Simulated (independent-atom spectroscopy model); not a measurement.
Calculated for a thin film: kinematic factor at the mean atomic weight, Rutherford cross section in the laboratory frame with L'Ecuyer screening, area = atoms × cross section. Energy loss, isotope splitting and nuclear resonances are left out, resolution is ideal, and atoms about as light as the ion give no peak. Conditions: 2 MeV ⁴He ions, scattering angle 120°.

Q: Which composition gives this spectrum?

```tsv
energy (keV)	relative intensity
1300	9.6
1631	21.8
1867	100.0
```

In this model the signal per atom, relative to the largest, is 0.0385 for the peak at 1300, 0.145 for the peak at 1631, 1.00 for the peak at 1867.

A. LuCoSi
B. Lu₃Co₂Si₃
C. Lu₂Co₂Si₅
D. Lu₂Co₃Si₅

A: D. Assignments: 1300 Si, 1631 Co, 1867 Lu. Intensity over signal per atom gives Si 9.6/0.0385 ≈ 250, Co 21.8/0.145 ≈ 150, Lu 100.0/1.00 ≈ 100, in the ratio 5 : 3 : 2.
